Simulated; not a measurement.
# MgCdS2, first-principles data

MgCdS₂:
```
CELL_PARAMETERS angstrom
      4.09389     0.00000     0.00000
     -2.04695     3.54541     0.00000
      0.00000     0.00000     6.62869
ATOMIC_POSITIONS crystal
  Cd 0.33333 0.66667 0.00693
  S  0.33333 0.66667 0.39130
  Mg 0.66667 0.33333 0.50068
  S  0.66667 0.33333 0.87109
```

Space group P3m1 (No. 156); conventional cell a = b = 4.094 Å, c = 6.629 Å, α = β = 90.00°, γ = 120.00°.

Method: plane-wave PAW r²SCAN. Geometry: relaxed at this level of theory. Other levels are named where they apply.

**Cell and energy**

```yaml
volume_per_atom: 24.05 Å³
density: 3.47 g/cm³
Formation energy from the elements (no fitted shifts): -1.22 eV/atom
```

**Electronic structure**

```yaml
band_gap: 2.49 eV (direct)
valence_band_maximum: at Γ
conduction_band_minimum: at Γ
electron_effective_mass: 0.22, 0.22, 0.23 mₑ (principal values)
Hole effective mass, band 1 of 2 at the edge: 1.5 along x, 3.6 along z (mₑ)
Hole effective mass, band 2 of 2 at the edge: 0.23 along x, 3.6 along z (mₑ)
HSE06 gap on the r²SCAN cell: 3.02 eV
Gap with spin–orbit coupling: 2.47 eV
```

**Mechanics**

```yaml
Bulk modulus (Birch–Murnaghan fit): 59.7 GPa
Pressure derivative B′: 4.2
Elastic constants (relaxed ions, GPa): C11 = 86.0, C12 = 50.0, C13 = 43.0, C14 = -0.1, C33 = 93.6, C44 = 16.7
mechanical_stability: stable (all eigenvalues of C positive)
hill_bulk_and_shear_moduli: 59.7 and 18.7 GPa
Young's modulus: 50.7 GPa
Poisson's ratio: 0.36
debye_temperature_from_the_elastic_constants: 269 K
Piezoelectric stress constants (proper, relaxed ions, C/m²): e15 = e24 = -0.18, e16 = e21 = -0.05, e22 = 0.05, e31 = e32 = -0.24, e33 = 0.49
```

**Charges**

```yaml
bader_charges: Cd +0.94, S -1.49 to -1.13, Mg +1.68 e
```

The start of the workflow was typed in or built on a structure type; neither database checked (COD, Materials Project) lists it. Its standing as an ambient phase is unchecked. The cell was relaxed with r²SCAN under the symmetry of its start; its stability against distortions is not shown here. The volume moved by 24 % from the start of the relaxation. Signs of piezoelectric constants follow the polarity of the cell as given. The references are the lowest solids computed at this level, not always the standard phases. Scalar-relativistic: spin–orbit coupling is off unless named, which matters more the heavier the elements.

Potentials: the earlier of the program's two PAW sets. The files were generated under PBE; for other functionals the program regenerates the frozen cores, and for LDA and PBEsol the local potential too.
